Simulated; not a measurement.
A starting guess for Co6W7:

```
CELL_PARAMETERS angstrom
      2.38581     1.37745     8.64245
     -2.38581     1.37745     8.64245
      0.00000    -2.75490     8.64245
ATOMIC_POSITIONS crystal
  W  0.00000 0.00000 0.00000
  Co 0.09079 0.09079 0.58922
  Co 0.90921 0.90921 0.41078
  Co 0.58922 0.09079 0.09079
  Co 0.41078 0.90921 0.90921
  Co 0.09079 0.58922 0.09079
  Co 0.90921 0.41078 0.90921
  W  0.16610 0.16610 0.16610
  W  0.83390 0.83390 0.83390
  W  0.34743 0.34743 0.34743
  W  0.65257 0.65257 0.65257
  W  0.45037 0.45037 0.45037
  W  0.54963 0.54963 0.54963
```
Starting moments (μB, in the order of the atoms W Co Co Co Co Co Co W W W W W W): 0.0 3.0 3.0 3.0 3.0 3.0 3.0 0.0 0.0 0.0 0.0 0.0 0.0.

**Question.** What pressure and largest force component does PBE (plane waves, PAW) find here?

**Answer.** 4.7 GPa and 0.74 eV/Å.

**Question.** Cell and atoms are relaxed under the start's symmetry. What changes?

**Answer.** The volume grows by 1.4 % and the energy changes by -18 meV/atom; space group R-3m. Structure at the end of this first relaxation, on an 8×8×8 k-mesh:
```
CELL_PARAMETERS angstrom
      2.40134     1.38641     8.65147
     -2.40134     1.38641     8.65147
      0.00000    -2.77283     8.65147
ATOMIC_POSITIONS crystal
  W  0.00000 0.00000 0.00000
  Co 0.09118 0.09118 0.58153
  Co 0.90882 0.90882 0.41847
  Co 0.58153 0.09118 0.09118
  Co 0.41847 0.90882 0.90882
  Co 0.09118 0.58153 0.09118
  Co 0.90882 0.41847 0.90882
  W  0.16437 0.16437 0.16437
  W  0.83563 0.83563 0.83563
  W  0.34714 0.34714 0.34714
  W  0.65286 0.65286 0.65286
  W  0.45078 0.45078 0.45078
  W  0.54922 0.54922 0.54922
```

The start of the workflow was typed in or built on a structure type; neither database checked (COD, Materials Project) lists it. Its standing as an ambient phase is unchecked. The cell was relaxed with PBE under the symmetry of its start; its stability against distortions is not shown here. The workflow began spin-polarised and lost its moments. Scalar-relativistic: spin–orbit coupling is off unless named, which matters more the heavier the elements.

Potentials: the earlier of the program's two PAW sets.
